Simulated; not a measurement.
MgMnRe₂H₂O₁₀: field gradients at two levels of theory

Cell: a computed structure from the Materials Project (it need not be an observed phase).

Space group C2/m (No. 12); a = 15.1419, b = 5.7546, c = 5.9935 Å, β = 108.99°.

| site | Wyckoff | site symmetry | x | y | z |
| --- | --- | --- | --- | --- | --- |
| Mg | 2d | 2/m | 0.5000 | 0.0000 | 0.5000 |
| Mn | 2b | 2/m | 0.5000 | 0.0000 | 0.0000 |
| Re | 4i | m | 0.8573 | 0.0000 | 0.1806 |
| H | 4i | m | 0.6582 | 0.0000 | 0.3776 |
| O7 | 8j | 1 | 0.4294 | 0.7523 | 0.2169 |
| O11 | 4i | m | 0.8012 | 0.0000 | 0.3897 |
| O13 | 4i | m | 0.7750 | 0.0000 | 0.9011 |
| O15 | 4i | m | 0.5904 | 0.0000 | 0.3279 |

One atom of each set is listed; the run and its k-mesh use a cell of 16 atoms with edges of 8.10, 8.10, 5.99 Å.

First run. Level of theory: DFT, PBE, plane waves and PAW, scalar-relativistic, collinear spin, 420 eV cutoff, Γ-centred 4×4×4 k-points, Fermi–Dirac smearing 0.02 eV. Start moments as typed (μB): 5 on each Mn, none on the rest.

```csv
site,V_zz (10²¹ V/m²),η,m (μB)
Mg,-4.01,0.05,0.00
Mn,-13.43,0.01,3.89
Re,-2.20,0.98,0.02
H,4.14,0.05,0.00
O7,4.69,0.11,0.01
O11,-2.28,0.59,0.01
O13,-2.21,0.77,0.02
O15,12.03,0.51,0.02
```

Second run. The same atoms and settings, except that a Hubbard term is added (U = 3.9 eV on Mn d).

(1) What does the second run give?

Results:

(1) 

| site | V_zz | η | change of V_zz | m (μB) |
| --- | --- | --- | --- | --- |
| Mg | -4.10 | 0.04 | -0.09 | 0.00 |
| Mn | -14.16 | 0.03 | -0.73 | 4.02 |
| Re | -2.74 | 0.73 | -0.54 | 0.01 |
| H | 4.15 | 0.05 | +0.01 | 0.00 |
| O7 | 4.65 | 0.07 | -0.04 | 0.01 |
| O11 | -2.30 | 0.57 | -0.02 | 0.00 |
| O13 | -2.31 | 0.63 | -0.10 | 0.01 |
| O15 | 12.26 | 0.52 | +0.23 | 0.00 |

The largest change of V_zz is on Mn, from -13.43 to -14.16. In per cent, |V_zz| changes by +2 on Mg, +5 on Mn, +24 on Re, 0 on H, -1 to +5 on O (all sites that start above 0.5). Where |V_zz| stays above 0.1, η moves most on Re, from 0.98 to 0.73.

The largest force is 0.8 eV/Å, so the atoms aren't at the calculated equilibrium and relaxing them would move these values. Spin–orbit coupling is left out, which by the program's warning shifts gradients at and beside heavy atoms such as Re by some per cent, and by up to a factor of two. All moments are parallel here, as the start or the cell imposes; many such compounds order antiparallel, where fields and spin densities carried over to other atoms largely cancel. The magnetic order is the one that the run reached from its start moments, not necessarily the measured one.

Of two timed runs behind this (inputs of 16 atoms), the shorter took 2.1 min of wall time and the longer 2.4 min, on one thread of Arm Neoverse V2. Launch command: `dft run input.yaml --threads 1 --pin off --max-ram 3072MiB --backend cpu --events-out ev --progress --plain --runs-dir out`. The hosts were shared, and the program was a development build.
